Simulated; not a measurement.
# How far is this Si3B2C2 from the hull?

Level of theory: DFT PBE, scalar-relativistic, plane waves, PAW. All cells share a 420 eV cutoff and Γ-centred k meshes spaced about 0.3 Å⁻¹ or finer (0.25 for metals, 2π included). No spin polarisation.

The zero of energy is the elements' standard structures at the same level; no fitted shifts are applied.

These are static total energies at zero pressure. The reference form of C is held partly by dispersion forces, which this level lacks.

The competitors are the elements and 7 reference phases of this chemical system (from databases or known types: B13C2, B4C, B6C, Si7C, SiB3, SiB6, SiC), relaxed at the same level; other known phases may be missing.

The candidate was reached from: a cell proposed by chemical analogy.

Space group I-4m2 (No. 119). a = 3.127 Å, b = 3.127 Å, c = 30.197 Å, α = 90.00°, β = 90.00°, γ = 90.00°
| atom | site | symmetry | x | y | z |
| --- | --- | --- | --- | --- | --- |
| Si | 4e | 2mm. | 0.0000 | 0.0000 | 0.1442 |
| Si | 2d | -4m2 | 0.5000 | 0.0000 | 0.2500 |
| Si | 4e | 2mm. | 0.0000 | 0.0000 | 0.4279 |
| Si | 2a | -4m2 | 0.0000 | 0.0000 | 0.0000 |
| B | 4f | 2mm. | 0.0000 | 0.5000 | 0.1885 |
| B | 4e | 2mm. | 0.5000 | 0.5000 | 0.2059 |
| C | 4f | 2mm. | 0.5000 | 0.0000 | 0.3921 |
| C | 4f | 2mm. | 0.0000 | 0.5000 | 0.0360 |

The lowest competing mixture at this composition:

```json
{"phase": "Si", "space group": "-", "source": "element", "share of atoms": "0.0476", "ΔE_f (eV/atom)": "-0.0007"}
{"phase": "SiB3", "space group": "Imma (No. 74)", "source": "Materials Project", "share of atoms": "0.3810", "ΔE_f (eV/atom)": "-0.040"}
{"phase": "SiC", "space group": "P6_3mc (No. 186)", "source": "Materials Project", "share of atoms": "0.5714", "ΔE_f (eV/atom)": "-0.204"}
```

The lowest database cell of Si (-0.0007) lies slightly below the reference, hence the non-zero entry.

Question: What are the hull's energy here, the candidate's formation energy and its margin?

Answer: The hull lies at -0.132 eV/atom, the weighted sum of the last column. The candidate has 0.062 eV/atom, which is 194 meV/atom above it. The candidate matches no cell in the subsets of the Crystallography Open Database and the Materials Project at hand. It is metastable at best. Phonons aren't part of this comparison. It holds B–B chains (shortest 1.65 Å).
